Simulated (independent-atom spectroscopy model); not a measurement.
## X-ray reflectivity of NbN / Ir / GaAs / SiC

Model calculation of the specular X-ray reflectivity by Parratt recursion with Névot-Croce roughness and Henke factors; no beam divergence or background; θ is the grazing angle of incidence, not 2θ. Photon energy 10000 eV; layers from the top.

```csv
layer,density (g/cm³),thickness (nm),roughness of its top (nm)
NbN,8.19,8.77,0.33
Ir,19.09,49.9,0.8
GaAs,4.63,38,0.51
SiC,3.21,substrate,0.61
```

(θ (°), log₁₀ R): (0.060, -0.01), (0.070, -0.01), (0.080, -0.01), (0.090, -0.01), (0.100, -0.01), (0.110, -0.01), (0.120, -0.01), (0.130, -0.01), (0.140, -0.02), (0.150, -0.02), (0.160, -0.02), (0.170, -0.02), (0.180, -0.02), (0.190, -0.02), (0.200, -0.02), (0.210, -0.03), (0.220, -0.03), (0.230, -0.03), (0.240, -0.03), (0.250, -0.04), (0.260, -0.04), (0.270, -0.04), (0.280, -0.05), (0.290, -0.06), (0.300, -0.06), (0.310, -0.07), (0.320, -0.08), (0.330, -0.09), (0.340, -0.11), (0.350, -0.13), (0.360, -0.16), (0.370, -0.21), (0.380, -0.27), (0.390, -0.35), (0.400, -0.44), (0.410, -0.51), (0.420, -0.55), (0.430, -0.58), (0.440, -0.64), (0.450, -0.72)

The reflectivity stays below one half from 0.39° on. Away from its ends the grid shows no minima deeper than 0.02 in log₁₀ R, and log₁₀ R is -0.7 at 0.45°. Above the critical angle this step would barely resolve the fastest fringes.
